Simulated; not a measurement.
ZnF2 (rutile, P4_2/mnm) at seven volumes, the unnamed program at the LDA level (PAW), shape and atoms relaxed at each. One row is withheld.

```csv
V (Å³/atom),P (GPa),gap on the k-mesh (eV)
10.041,15.21,3.59
10.372,9.22,3.53
10.703,4.20,3.49
11.034,-0.01,3.45
11.365,?,?
11.696,-6.32,3.44
12.027,-8.48,3.41
```

Task: Fit the shown pressures and predict the withheld one.

Result: P = (3/2)B₀(x^(7/2) − x^(5/2))[1 + (3/4)(B′ − 4)(x − 1)] with x = (V₀/V)^(2/3). Least squares on the six rows gives V₀ = 11.036 Å³/atom, B₀ = 125 GPa, B′ = 5.37. At V = 11.365, x = 0.9806 and P = -3.39 GPa. The run itself gave -3.50 GPa.

Task: Do the same for the gap.

Result: A parabola in y = ln(V/V₀) gives E_g = 3.46 + (-0.9)y + (5)y² eV; at y = 0.0294 that is 3.44 eV. The run gave 3.44 eV.

The LDA relaxation kept the symmetry of its start.

Potentials: the later of the program's two PAW sets.
